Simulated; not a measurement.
The cell whose phonons are given is a generated cell of Ir: the first start was made by placing the elements on the sites of a structure type, and the end was not matched to a known phase here, so it may be hypothetical. Known forms of Ir include space group No. 225.

Phonons of a relaxed structure of Ir by density-functional perturbation theory (low response-accuracy setting, no LO–TO term) at Γ and zone-boundary points with q components 0 or ½ of the primitive reciprocal vectors. All values below come from PBEsol (plane waves to 420 eV, PAW, scalar-relativistic). Γ-centred k-mesh 14×14×14, Fermi–Dirac smearing 0.05 eV. The values are rounded to 5 cm⁻¹; in metals and narrow-gap cells they move by 10 % and more with mesh and smearing.

```
Ir
1.0
    2.54053     0.00000     0.00000
    0.00000     2.54053     0.00000
    0.00000     0.00000     2.54053
Ir
1
Direct
  0.00000   0.00000   0.00000
```

Space group Pm-3m (No. 221), simple cubic type.

```tsv
q	wavenumbers (cm⁻¹; i marks imaginary)
Γ	0 (×3)
X (½, 0, 0)	40i (×2), 85
M (½, ½, 0)	55i, 105 (×2)
R (½, ½, ½)	145 (×3)
```

It is dynamically unstable: imaginary modes at X (½, 0, 0) (40i cm⁻¹), M (½, ½, 0) (55i cm⁻¹).

Following the mode at M (½, ½, 0): The pattern moves Ir by 1.00 (largest amplitude of each element, relative to the largest of all) and lowers the symmetry to P4/nmm (No. 129) in a cell of 2 atoms. On relaxation it does not go back: it reaches I4/mmm (No. 139), AFLOW prototype A_tI2_139_a (A_a), 0.75 eV/atom below the parent; volume -11.6 %.

Ir is modelled in the tetragonal space group I4/mmm (No. 139), Pearson symbol tI2. Cell: a = b = 3.312 Å, c = 2.642 Å, α = β = γ = 90.00°. Ir on 2a is coordinated by 10 Ir at 2.642–2.689 Å and 4 Ir at 3.312 Å. (Neighbours: up to the widest gap in distance over summed covalent radii, below 1.35, at either atom.)
(The calculation used a cell of 1 atom; values per cell refer to that cell.)

Following the mode at X (½, 0, 0) (one member of a degenerate set): The pattern moves Ir by 1.00 (largest amplitude of each element, relative to the largest of all) and lowers the symmetry to Pmma (No. 51) in a cell of 2 atoms. On relaxation it does not go back: it reaches P6/mmm (No. 191), AFLOW prototype A_hP1_191_a (A_f, as in Sn), 0.47 eV/atom below the parent; volume -6.3 %.

```cif
data_Ir
_chemical_formula_sum 'Ir1'
_space_group_name_H-M_alt 'P6/mmm'
_space_group_IT_number 191
_space_group_name_Hall '-P 6 2'
_cell_length_a 2.62916
_cell_length_b 2.62916
_cell_length_c 2.56599
_cell_angle_alpha 90.000
_cell_angle_beta 90.000
_cell_angle_gamma 120.000
loop_
_atom_site_label
_atom_site_type_symbol
_atom_site_symmetry_multiplicity
_atom_site_Wyckoff_symbol
_atom_site_fract_x
_atom_site_fract_y
_atom_site_fract_z
_atom_site_occupancy
Ir1 Ir 1 a 0.00000 0.00000 0.00000 1
```

No spin polarisation in the result.
